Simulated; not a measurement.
Nb$_{2}$H$_{2}$NO$_{2}$:
```
CELL_PARAMETERS angstrom
      2.95886     0.00000     0.00000
     -1.47943     2.56244     0.00000
      0.00000     0.00000    42.00000
ATOMIC_POSITIONS crystal
  H  0.33333 0.66667 0.40949
  O  0.33333 0.66667 0.43283
  Nb 0.66667 0.33333 0.46691
  N  0.00000 0.00000 0.50000
  Nb 0.33333 0.66667 0.53309
  O  0.66667 0.33333 0.56717
  H  0.66667 0.33333 0.59051
```
The layer is periodic in x and y and isolated along z.

In-plane strain on the PBE-relaxed layer, atoms relaxed; PBE in a plane-wave PAW code. Strained cells keep their symmetry and size, so buckling under compression is not allowed; words on stability below refer to the unstrained layer.

```
strain x / y (%)  ΔE (meV/atom)  tension xx (N/m)  tension yy (N/m)  thickness (Å)  work function (eV)
----------------  -------------  ----------------  ----------------  -------------  ------------------
-4 / -4                    34.1            -13.81            -13.81           7.79                2.14
-2 / -2                     8.1             -6.25             -6.25           7.70                2.21
-1 / 0                      0.7             -2.15             -0.82           7.63                2.25
0 / 0                       0.0              0.00              0.00           7.60                2.26
1 / 0                       0.6              1.78              0.84           7.58                2.28
2 / 2                       6.7              4.48              4.48           7.50                2.30
4 / 4                      23.0              6.60              6.60           7.35                2.39
```

Space group P-3m1 (M2XT2 MXene (fcc sites)-type). The layer was typed in or built on a layer type; whether it exists free-standing was not checked. Symmetry was held in the PBE relaxation; whether a distortion lowers the energy is not shown. The workflow began spin-polarised and lost its moments.

Potentials: the later of the program's two PAW sets.
